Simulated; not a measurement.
**BaB12H12 — electric field gradients**

The cell is a Materials Project structure (computed, not necessarily an observed phase).

```cif
data_structure
_symmetry_space_group_name_H-M 'P 1'
_symmetry_Int_Tables_number 1
_cell_length_a 7.3054
_cell_length_b 7.3054
_cell_length_c 11.8102
_cell_angle_alpha 90.000
_cell_angle_beta 90.000
_cell_angle_gamma 120.000
_cell_volume 545.85
loop_
_atom_site_label
_atom_site_type_symbol
_atom_site_fract_x
_atom_site_fract_y
_atom_site_fract_z
_atom_site_occupancy
Ba1 Ba 0.66667 0.33333 0.26314 1
Ba2 Ba 0.33333 0.66667 0.76314 1
B3 B 0.91479 0.38613 0.61094 1
B4 B 0.47134 0.08521 0.61094 1
B5 B 0.61387 0.52866 0.61094 1
B6 B 0.52866 0.61387 0.11094 1
B7 B 0.38613 0.91479 0.11094 1
B8 B 0.08521 0.47134 0.11094 1
B9 B 0.51240 0.30026 0.52479 1
B10 B 0.78786 0.48760 0.52479 1
B11 B 0.69974 0.21214 0.52479 1
B12 B 0.21214 0.69974 0.02479 1
B13 B 0.30026 0.51240 0.02479 1
B14 B 0.48760 0.78786 0.02479 1
B15 B 0.82006 0.36497 0.75159 1
B16 B 0.54491 0.17994 0.75159 1
B17 B 0.63503 0.45509 0.75159 1
B18 B 0.45509 0.63503 0.25159 1
B19 B 0.36497 0.82006 0.25159 1
B20 B 0.17994 0.54491 0.25159 1
B21 B 0.41730 0.28065 0.66542 1
B22 B 0.86335 0.58270 0.66542 1
B23 B 0.71935 0.13665 0.66542 1
B24 B 0.13665 0.71935 0.16542 1
B25 B 0.28065 0.41730 0.16542 1
B26 B 0.58270 0.86335 0.16542 1
H27 H 0.08933 0.42176 0.58800 1
H28 H 0.33244 0.91067 0.58800 1
H29 H 0.57824 0.66756 0.58800 1
H30 H 0.66756 0.57824 0.08800 1
H31 H 0.42176 0.08933 0.08800 1
H32 H 0.91067 0.33244 0.08800 1
H33 H 0.39982 0.27575 0.44538 1
H34 H 0.87593 0.60018 0.44538 1
H35 H 0.72425 0.12407 0.44538 1
H36 H 0.12407 0.72425 0.94538 1
H37 H 0.27575 0.39982 0.94538 1
H38 H 0.60018 0.87593 0.94538 1
H39 H 0.92532 0.38404 0.83344 1
H40 H 0.45872 0.07468 0.83344 1
H41 H 0.61596 0.54128 0.83344 1
H42 H 0.54128 0.61596 0.33344 1
H43 H 0.38404 0.92532 0.33344 1
H44 H 0.07468 0.45872 0.33344 1
H45 H 0.24078 0.24186 0.68540 1
H46 H 0.00108 0.75922 0.68540 1
H47 H 0.75814 0.99892 0.68540 1
H48 H 0.99892 0.75814 0.18540 1
H49 H 0.24186 0.24078 0.18540 1
H50 H 0.75922 0.00108 0.18540 1
```

Atom numbers follow the list; atoms alike are taken as one site, whose name carries the number of the first.

Method: Kohn–Sham DFT, PBE, plane waves and PAW, scalar-relativistic, 420 eV cutoff, Γ-centred 5×5×3 k-points, Fermi–Dirac smearing 0.05 eV.

Conventions: |V_zz| ≥ |V_yy| ≥ |V_xx|, η = (V_xx − V_yy)/V_zz, C_Q = eQV_zz/h.

Ba-137: I = 3/2, Q = 236.0 mb; 10B: I = 3, Q = 84.59 mb; 2H: I = 1, Q = 2.858 mb. Nuclear quadrupole moments: year-2017 set (Pyykkö).

**Question.** Give the quadrupolar parameters of the distinct sites.

**Answer.** 

```json
{"site": "Ba", "atoms (order as listed)": "1, 2", "first shell": "12 H at 2.73–2.97 Å", "V_zz (10²¹ V/m²)": "-2.11", "η": "0.00", "C_Q (MHz)": "-12.1"}
{"site": "B3", "atoms (order as listed)": "3, 4, 5, 6, 7, 8", "first shell": "1 H at 1.20 Å, 5 B at 1.77–1.78 Å; also 1 Ba at 3.24 Å", "V_zz (10²¹ V/m²)": "-0.71", "η": "0.11", "C_Q (MHz)": "-1.45"}
{"site": "B9", "atoms (order as listed)": "9, 10, 11, 12, 13, 14", "first shell": "1 H at 1.20 Å, 5 B at 1.77–1.78 Å; also 1 Ba at 3.26 Å", "V_zz (10²¹ V/m²)": "-0.72", "η": "0.07", "C_Q (MHz)": "-1.47"}
{"site": "B15", "atoms (order as listed)": "15, 16, 17, 18, 19, 20", "first shell": "1 H at 1.20 Å, 5 B at 1.77–1.78 Å; also 1 Ba at 3.27 Å", "V_zz (10²¹ V/m²)": "-0.73", "η": "0.14", "C_Q (MHz)": "-1.49"}
{"site": "B21", "atoms (order as listed)": "21, 22, 23, 24, 25, 26", "first shell": "1 H at 1.20 Å, 5 B at 1.77–1.78 Å", "V_zz (10²¹ V/m²)": "-0.86", "η": "0.13", "C_Q (MHz)": "-1.75"}
{"site": "H27", "atoms (order as listed)": "27, 28, 29, 30, 31, 32", "first shell": "1 B at 1.20 Å", "V_zz (10²¹ V/m²)": "1.97", "η": "0.08", "C_Q (MHz)": "0.136"}
{"site": "H33", "atoms (order as listed)": "33, 34, 35, 36, 37, 38, …", "first shell": "1 B at 1.20 Å", "V_zz (10²¹ V/m²)": "1.95", "η": "0.07", "C_Q (MHz)": "0.135"}
{"site": "H45", "atoms (order as listed)": "45, 46, 47, 48, 49, 50", "first shell": "1 B at 1.20 Å", "V_zz (10²¹ V/m²)": "1.96", "η": "0.05", "C_Q (MHz)": "0.136"}
```

An axis of threefold or higher order runs through Ba, so V_zz lies along it and η is zero. At B3, B9, B15 and B21 V_zz points along its shortest bond, to H (within 3°) in each case. At H27, H33 and H45 V_zz points along its bond to B (within 3°) in each case.

Without spin–orbit coupling (the program notes it for Ba) the gradients can shift by some per cent, and by up to a factor of two, as the program warns.

The run took 2.2 min of wall time (2.2 min of CPU time) and 1.1 GiB at its peak, on 1 thread of Arm Neoverse V2 (aarch64; 8 cores open to the job, memory cap 2.5 GiB, no GPU), a shared host with a load of 0.5 a core.
